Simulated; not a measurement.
Ca:
```xyz
1
Lattice="-2.1609 2.1609 2.1609 2.1609 -2.1609 2.1609 2.1609 2.1609 -2.1609" Properties=species:S:1:pos:R:3 pbc="T T T"
Ca     0.0000     0.0000     0.0000
```

Relaxed with PBEsol in a plane-wave PAW code. Indices refer to the conventional cell of Im-3m, a = b = c = 4.322 Å, α = β = γ = 90.00°.

Task: Simulate the powder diffraction pattern (Cu Kα, λ = 1.54184 Å; lines above 1 %) up to 2θ = 90°.

Result: Simulated powder pattern, Cu Kα, λ = 1.54184 Å (kinematic, ideal powder, no thermal factors, no anomalous dispersion; the 30 strongest lines at most, above 1 %, up to 2θ = 90°):

| 2θ (°) | d (Å) | I/Imax (%) | hkl |
|---|---|---|---|
| 29.22 | 3.056 | 100 | (110) |
| 41.80 | 2.161 | 18 | (200) |
| 51.82 | 1.764 | 35 | (211) |
| 60.60 | 1.528 | 10 | (220) |
| 68.68 | 1.367 | 14 | (310) |
| 76.33 | 1.248 | 3.2 | (222) |
| 83.74 | 1.155 | 15 | (321) |

This is a known high-temperature phase of the composition, computed here at zero pressure and temperature. The PBEsol relaxation kept the symmetry of its start; whether a distortion lowers the energy is not shown.

Potentials: the later of the program's two PAW sets.
